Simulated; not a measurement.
hypothetical BN (space group P6_422)

Space group P6₄22 (No. 181); a = 2.595 Å, b = 2.595 Å, c = 5.797 Å, α = 90.00°, β = 90.00°, γ = 120.00°

| atom | site | symmetry | x | y | z |
|---|---|---|---|---|---|
| B | 3d | 222 | 0.5000 | 0.0000 | 0.5000 |
| N | 3c | 222 | 0.5000 | 0.0000 | 0.0000 |

This relaxed cell (volume V₀) is scaled evenly in all directions, its shape held. Symmetry pins the atoms to their sites.

Level of theory: PBEsol (plane waves to 420 eV, PAW, scalar-relativistic). k mesh 14×14×6 (Γ-centred), Fermi-Dirac smearing 0.05 eV. The energy includes the smearing's −TS. Stress and pressure are positive under compression. BN was placed on the given prototype; in this space group it isn't among the measured cells at hand, so it is a hypothetical phase, unless it forms under other conditions; the measured ambient cells at hand have space group No. 186 or 194 or 216. BN was relaxed with its symmetry unable to fall. The relaxation of BN began in P3_121 and ended in this group. The zero of ΔE is the relaxed starting cell.

```json
[
 {"V (Å³/cell)": "30.43", "P (GPa)": "50.1", "ΔE (meV/atom)": "81.1"},
 {"V (Å³/cell)": "31.11", "P (GPa)": "38.1", "ΔE (meV/atom)": "50.1"},
 {"V (Å³/cell)": "31.78", "P (GPa)": "27.1", "ΔE (meV/atom)": "27.3"},
 {"V (Å³/cell)": "32.46", "P (GPa)": "17.2", "ΔE (meV/atom)": "11.7"},
 {"V (Å³/cell)": "33.13", "P (GPa)": "8.2", "ΔE (meV/atom)": "…"},
 {"V (Å³/cell)": "33.81", "P (GPa)": "0.0", "ΔE (meV/atom)": "0.0"},
 {"V (Å³/cell)": "34.49", "P (GPa)": "…", "ΔE (meV/atom)": "…"},
 {"V (Å³/cell)": "35.16", "P (GPa)": "-14.2", "ΔE (meV/atom)": "10.3"},
 {"V (Å³/cell)": "35.84", "P (GPa)": "-20.4", "ΔE (meV/atom)": "22.5"},
 {"V (Å³/cell)": "36.52", "P (GPa)": "-26.0", "ΔE (meV/atom)": "38.8"},
 {"V (Å³/cell)": "37.19", "P (GPa)": "-31.0", "ΔE (meV/atom)": "58.9"}
]
```

**Question.** Some entries are withheld; supply them.

**Answer.** 
- 33.13, ΔE (meV/atom): 2.8
- 34.49, P (GPa): -7.4
- 34.49, ΔE (meV/atom): 2.6

(A scan under strain: stresses follow from slopes of the energy per volume, elastic moduli from its curvatures.)
